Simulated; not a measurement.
# How far is this Hf₃Ge from the hull?

Computed with DFT PBE, scalar-relativistic, plane waves, PAW. All cells share a 420 eV cutoff and Γ-centred k meshes spaced about 0.3 Å⁻¹ or finer (0.25 for metals, 2π included). No spin polarisation.

Formation energies are uncorrected and refer to the elements' standard structures at the same level.

All energies are static (0 K, no zero-point motion). These runs have no spin–orbit coupling, which can matter for Hf.

The competitors are the elements and 6 reference phases of this chemical system (from databases or known types: Hf2Ge, Hf3Ge, Hf3Ge2, Hf5Ge4, HfGe, HfGe2), relaxed at the same level; other known phases may be missing.

The candidate was reached from: a cell proposed by chemical analogy.

Space group Cmcm (No. 63). a = 3.596 Å, b = 10.717 Å, c = 8.563 Å, α = 90.00°, β = 90.00°, γ = 90.00°
```json
{"atom": "Hf", "site": "4c", "symmetry": "m2m", "x": "0.5000", "y": "0.0610", "z": "0.7500"}
{"atom": "Hf", "site": "8f", "symmetry": "m..", "x": "0.5000", "y": "0.3641", "z": "0.5402"}
{"atom": "Ge", "site": "4c", "symmetry": "m2m", "x": "0.0000", "y": "0.2659", "z": "0.7500"}
```

Q: Is it stable, and against what?

A: Not stable. Its formation energy is -0.430 eV/atom. The lowest competing mixture at this composition is this:

```csv
phase,space group,source,share of atoms,ΔE_f (eV/atom)
Hf,-,element,0.2500,-0.0012
Hf2Ge,I4/mcm (No. 140),Materials Project,0.7500,-0.651
```

The lowest database cell of Hf (-0.0012) lies slightly below the reference, hence the non-zero entry.

The mixture lies at -0.489 eV/atom, and the candidate lies 59 meV/atom above it (58 meV/atom from unrounded values). The candidate matches no cell in the subsets of the Crystallography Open Database and the Materials Project at hand. It is metastable at best. Phonons aren't part of this comparison.
